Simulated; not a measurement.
Input:

SiSe$_{2}$ (SiS2 type, space group Ibam)

```
SiSe2
1.0
   -3.30744     5.63456     2.96628
    3.30744    -5.63456     2.96628
    3.30744     5.63456    -2.96628
Se Si
4 2
Cartesian
  2.05619   4.39667   0.00000
 -2.05619   4.39667   2.96628
  5.36364   1.23789   0.00000
  1.25125   1.23789   2.96628
  0.00000   0.00000   1.48314
  0.00000   0.00000   4.44942
```

In this cell atom 4 (Se, nearest neighbour Si at 2.302 Å; its periodic images, 5.9 Å or more away, move with it) is moved by u·(1.000, 0.000, 0.000) + v·(0.000, 1.000, 0.000); the rest is frozen.

These are PBE (plane waves to 420 eV, PAW, scalar-relativistic) values and carry that method's errors. k mesh 6×6×6 (Γ-centred), Fermi-Dirac smearing 0.05 eV. E stands for the smeared free energy. SiSe2 was relaxed with its symmetry unable to fall. SiSe2 is known in this chain structure, but PBE without a dispersion correction leaves the chains too far apart, so the relaxed cell is larger than the real one. The zero of ΔE is the undisplaced structure. Axes are in Å.

The scan covers u from -0.580 to 0.580 Å in 5 points and v from -0.580 to 0.580 Å in 5 points.

In which direction of the plane is the atom held most weakly?

135° from u towards v.

What are the two principal curvatures of the energy at the centre?

1.2 and 14.9 eV/Å².

(For displaced atoms, the force is minus the slope of the energy, and its curvature is a force constant, which sets phonon frequencies.)
